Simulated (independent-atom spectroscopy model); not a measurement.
**X-ray reflectivity of AlAs / Si**

Calculated: specular X-ray reflectivity by Parratt recursion with Névot-Croce roughness and Henke factors; no beam divergence or background; θ is the grazing angle of incidence, not 2θ. Photon energy 8047.8 eV; layers from the top.

```tsv
layer	density (g/cm³)	thickness (nm)	roughness of its top (nm)
AlAs	3.25	7.64	0.12
Si	2.33	substrate	0.44
```

| θ (°) | log₁₀ R |
| --- | --- |
| 0.1 | -0.01 |
| 0.15 | -0.02 |
| 0.2 | -0.04 |
| 0.25 | -0.61 |
| 0.3 | -1.05 |
| 0.35 | -1.38 |
| 0.4 | -1.69 |
| 0.45 | -2.00 |
| 0.5 | -2.30 |
| 0.55 | -2.59 |
| 0.6 | -2.83 |
| 0.65 | -2.99 |
| 0.7 | -3.07 |
| 0.75 | -3.11 |
| 0.8 | -3.15 |
| 0.85 | -3.21 |
| 0.9 | -3.30 |
| 0.95 | -3.41 |
| 1 | -3.55 |
| 1.05 | -3.71 |
| 1.1 | -3.87 |
| 1.15 | -4.00 |
| 1.2 | -4.08 |
| 1.25 | -4.12 |
| 1.3 | -4.12 |
| 1.35 | -4.13 |
| 1.4 | -4.15 |
| 1.45 | -4.19 |
| 1.5 | -4.26 |
| 1.55 | -4.35 |
| 1.6 | -4.46 |
| 1.65 | -4.57 |
| 1.7 | -4.67 |
| 1.75 | -4.73 |
| 1.8 | -4.77 |
| 1.85 | -4.78 |
| 1.9 | -4.78 |
| 1.95 | -4.79 |
| 2 | -4.82 |
| 2.05 | -4.86 |
| 2.1 | -4.92 |
| 2.15 | -4.99 |
| 2.2 | -5.07 |
| 2.25 | -5.15 |
| 2.3 | -5.20 |
| 2.35 | -5.24 |
| 2.4 | -5.26 |
| 2.45 | -5.27 |
| 2.5 | -5.28 |
| 2.55 | -5.30 |

The reflectivity stays below one half from 0.25° on. Away from its ends the grid shows no minima deeper than 0.02 in log₁₀ R, and log₁₀ R is -5.3 at 2.55°.
